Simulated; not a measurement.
## PbF₂: what changed settings do

All trials start from this input:

```yaml
crystal:
  lattice:
    - [0.0, 2.9579484323, 2.9579484323]
    - [2.9579484323, 0.0, 2.9579484323]
    - [2.9579484323, 2.9579484323, 0.0]
  atoms:
    - { symbol: Pb, position: [0.0, 0.0, 0.0] }
    - { symbol: F, position: [0.75, 0.75, 0.75] }
    - { symbol: F, position: [0.25, 0.25, 0.25] }
basis:
  ecutwfc: 420
kpoints:
  mp_grid: { grid: [4, 4, 4] }
hamiltonian:
  xc: pbe
scf:
  occupations: { method: gaussian, width: 0.1 }
output:
  forces: true
  stress: true
  eigenvalues: true
```

Command:

```bash
dft run input.yaml --threads 1 --pin off --max-ram 1331MiB --backend cpu --events-out ev --progress --plain --runs-dir out
```

The run converges in 6 SCF iterations on 8 irreducible k-points: pressure 3.15 GPa, gap on the sampled k-points 4.42 eV.

These settings were drawn at random to show what each does; none of the numbers is a converged property of the crystal. Each trial's input is given as a difference from the reference's; energies are extrapolated to zero smearing where there is one, and pressure is positive in compression. Charged cells sit in a uniform background, and their pressures hang on that convention.

Trial 1 (atom left out):

```diff
 crystal:
   atoms:
-    - { symbol: F, position: [0.25, 0.25, 0.25] }
 scf:
-  occupations: { method: gaussian, width: 0.1 }
+  occupations: { method: fermi_dirac, width: "0.01 Ry" }
+  n_extra_bands: 8
 output:
-  forces: true
+  forces: false
```

The run converges in 6 SCF iterations on 8 irreducible k-points: pressure 0.32 GPa, no gap.

Trial 2:

```diff
 crystal:
+  symmetry: { detect: false }
 basis:
-  ecutwfc: 420
+  ecutwfc: 310
 hamiltonian:
+  dispersion: d3bjatm
 scf:
+  convergence: { dr2_threshold: "1e-6 eV" }
+accuracy: medium
```

The run converges in 6 SCF iterations on 36 irreducible k-points: pressure 2.00 GPa, gap on the sampled k-points 4.44 eV. It warns that the cutoff lies under the recommended one, 420 eV for these potentials; that the SCF threshold is loose for the forces; that the SCF threshold is loose for the stress.

Trial 3:

```diff
+total_charge: 0.25
 basis:
-  ecutwfc: 420
+  ecutwfc: 280
 kpoints:
-  mp_grid: { grid: [4, 4, 4] }
+  mp_grid: { grid: [1, 1, 1] }
 hamiltonian:
+  hubbard: { sites: [{ species: F, l: p, u_eff: 1.2 }] }
 scf:
+  mixing: { algorithm: broyden, preconditioner: local_kerker }
+  initial_density: { chi_scale: 0, normalization: atom }
+  max_iter: 90
 output:
+  populations: true
```

The run converges in 9 SCF iterations on 1 irreducible k-point: pressure 9.93 GPa (with the neutralising background of the charged cell), no gap. It warns that the cutoff lies under the recommended one, 420 eV for these potentials. Under a U the state reached may not be the lowest.

Trial 4:

```diff
 hamiltonian:
-  xc: pbe
+  xc: lda
 scf:
+  lower_state_search: standard
```

The run converges in 6 SCF iterations on 8 irreducible k-points: pressure -4.14 GPa, gap on the sampled k-points 4.26 eV.

Trial 5 (one atom moved):

```diff
 crystal:
   atoms:
-    - { symbol: F, position: [0.25, 0.25, 0.25] }
+    - { symbol: F, position: [0.2584518039, 0.2584518039, 0.2415481961] }
 scf:
+  mixing: { beta: 0.63, ndim: 2, preconditioner: none }
+  initial_density: { chi_scale: 0, normalization: atom }
+  max_iter: 96
```

The run converges in 10 SCF iterations on 18 irreducible k-points: energy 1.12 meV per atom above the reference, pressure 3.19 GPa, largest force 0.135 eV/Å, gap on the sampled k-points 4.41 eV.

Trial 6:

```diff
 hamiltonian:
+  hubbard: { sites: [{ species: F, l: p, u_eff: 1.5 }] }
 scf:
+  convergence: { dr2_threshold: "1e-4 eV" }
+  max_iter: 52
+nspin: 2
```

The program refuses the input:

```text
Error: YAML parse error: error: line 25 column 1: unknown field `nspin`, expected one of crystal, accuracy, basis, kpoints, hamiltonian, magnetization, projection, total_charge, correlation, batch, efield, external_charges, scf, relax, neb, saddle, md, ramp, phonons, dielectric, real_time, elastic, magnetic_configurations, gw, evaluate, workflow, output, checkpoint, execution
```

Next try, without the unknown key:

```diff
-nspin: 2
```

The run converges in 6 SCF iterations on 8 irreducible k-points: pressure 3.42 GPa, gap on the sampled k-points 4.72 eV. It warns that the SCF threshold is loose for the forces; that the SCF threshold is loose for the stress.

Trial 7:

```diff
 hamiltonian:
-  xc: pbe
+  xc: revpbe
+  dispersion: d3bj
 scf:
+  max_iter: 30
+  convergence: { dr2_threshold: "1e-10 eV" }
```

The run converges in 7 SCF iterations on 8 irreducible k-points: pressure 3.04 GPa, gap on the sampled k-points 4.52 eV.

Trial 8:

```diff
-basis:
-  ecutwfc: 420
+basis: {}
 kpoints:
-  mp_grid: { grid: [4, 4, 4] }
+  mp_grid: { grid: [2, 3, 1] }
 output:
-  stress: true
+  stress: false
```

The run converges in 6 SCF iterations on 4 irreducible k-points: energy 10.7 meV per atom above the reference, largest force 0.382 eV/Å, gap on the sampled k-points 4.83 eV. It warns that the mesh lowers the symmetry.

Wall-clock times, where recorded: revPBE+D3(BJ) single point (3 atoms), 2.4 s; LDA single point (3 atoms), 2.6 s; PBE single point (4 runs, 2 to 3 atoms), 2 to 5.8 s each; PBE+U single point (2 runs, 3 atoms), 3.4 to 4.4 s each; PBE+D3(BJ)+ATM single point (3 atoms), 6.2 s. They ran on one thread (processor not recorded). This isn't a like-for-like benchmark. The program was a development build.
